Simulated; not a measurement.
The cell whose phonons are given is a generated cell of Be: the first start was made by placing the elements on the sites of a structure type, and the end was not matched to a known phase here, so it may be hypothetical. Known forms of Be include space group No. 194.

Phonons of a relaxed structure of Be by density-functional perturbation theory (low response-accuracy setting, no LO–TO term) at Γ and zone-boundary points with q components 0 or ½ of the primitive reciprocal vectors. Computed with r2SCAN (plane waves to 500 eV, PAW, scalar-relativistic). Γ-centred k-mesh 20×20×16, Fermi–Dirac smearing 0.05 eV. The values are rounded to 5 cm⁻¹; in metals and narrow-gap cells they move by 10 % and more with mesh and smearing.

```
CELL_PARAMETERS angstrom
      2.14623     0.00000     0.00000
     -1.07312     1.85869     0.00000
      0.00000     0.00000     2.44642
ATOMIC_POSITIONS crystal
  Be 0.00000 0.00000 0.00000
```

Space group P6/mmm (No. 191), AFLOW prototype A_hP1_191_a (A_f, as in Sn).

Is this structure dynamically stable at those wavevectors?

It is dynamically unstable: imaginary modes at M (½, 0, 0) (285i cm⁻¹), A (0, 0, ½) (275i cm⁻¹).

Give the phonon wavenumbers.


```tsv
q	wavenumbers (cm⁻¹; i marks imaginary)
Γ	0 (×3)
M (½, 0, 0)	285i, 525, 745
A (0, 0, ½)	275i (×2), 400
L (½, 0, ½)	375, 525, 740
```

The atoms are displaced along the most unstable mode at M (½, 0, 0) (largest move 0.15 Å) and cell and atoms are relaxed. What results?

The pattern moves Be by 1.00 (largest amplitude of each element, relative to the largest of all) and lowers the symmetry to Pmmn (No. 59) in a cell of 2 atoms. On relaxation it does not go back: it reaches Fm-3m (No. 225), fcc (Cu type), 0.46 eV/atom below the parent; volume -19.3 %.

```cif
data_Be4
_chemical_formula_sum 'Be4'
_space_group_name_H-M_alt 'Fm-3m'
_space_group_IT_number 225
_space_group_name_Hall '-F 4 2 3'
_cell_length_a 3.15878
_cell_length_b 3.15878
_cell_length_c 3.15878
_cell_angle_alpha 90.000
_cell_angle_beta 90.000
_cell_angle_gamma 90.000
loop_
_atom_site_label
_atom_site_type_symbol
_atom_site_symmetry_multiplicity
_atom_site_Wyckoff_symbol
_atom_site_fract_x
_atom_site_fract_y
_atom_site_fract_z
_atom_site_occupancy
Be1 Be 4 a 0.00000 0.00000 0.00000 1
```
(The calculation used a cell of 1 atom; values per cell refer to that cell.)

The atoms are displaced along the most unstable mode at A (0, 0, ½) (one member of a degenerate set) (largest move 0.15 Å) and cell and atoms are relaxed. What results?

The pattern moves Be by 1.00 (largest amplitude of each element, relative to the largest of all) and lowers the symmetry to Cmcm (No. 63) in a cell of 2 atoms. On relaxation it does not go back: it reaches P6₃/mmc (No. 194), hcp (Mg type), 0.55 eV/atom below the parent; volume -19.0 %.

Space group P6₃/mmc (No. 194); a = 2.2638 Å, b = 2.2638 Å, c = 3.5640 Å, α = 90.00°, β = 90.00°, γ = 120.00°

| atom | site | symmetry | x | y | z |
|---|---|---|---|---|---|
| Be | 2c | -6m2 | 0.3333 | 0.6667 | 0.2500 |

No spin polarisation in the result.
